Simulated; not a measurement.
Given:

CuH$_{2}$O$_{2}$:
```
CELL_PARAMETERS angstrom
      1.45753    -5.12562     0.00000
      1.45753     5.12562     0.00000
      0.00000     0.00000     5.50697
ATOMIC_POSITIONS crystal
  Cu 0.83338 0.16662 0.75985
  Cu 0.16662 0.83338 0.25985
  H  0.48753 0.51247 0.55336
  H  0.51247 0.48753 0.05336
  H  0.13563 0.86437 0.78737
  H  0.86437 0.13563 0.28737
  O  0.46204 0.53796 0.72715
  O  0.53796 0.46204 0.22715
  O  0.22103 0.77897 0.86898
  O  0.77897 0.22103 0.36898
```
The run started spin-polarised and ended ferromagnetic.

This is the PBEsol-relaxed structure. Tensor components refer to the Cartesian frame of this cell.

### Question
All from DFT-PBEsol with PAW potentials, unless another level is named. Predict the bulk modulus (Birch–Murnaghan fit).

### Answer
41.2 GPa.

### Question
And the elastic constants (relaxed ions, GPa)?

### Answer
C11 = 202, C22 = 53.1, C33 = 61.4, C12 = 21.8, C13 = 26.3, C23 = 31.4, C44 = 24.2, C55 = 15.9, C66 = -27.4.

Space group Cmc2_1. The first step of the workflow began from a Materials Project structure, measured or hypothetical; the Crystallography Open Database files this formula in space group No. 36, but the cells were not matched. Whether it is the stable phase at ambient conditions was not checked. The cell was relaxed with PBEsol under the symmetry of its start. At this level the phase is mechanically unstable. Magnetic state: ferromagnetic, chosen from 5 collinear starts compared on coarse meshes (ties went to the first, and starts can fall back to one state), not a proven ground state. No Hubbard U is applied. A crystal of weakly bound layers computed without a dispersion correction: the cell and the soft elastic constants depend strongly on that.

Potentials: the later of the program's two PAW sets.
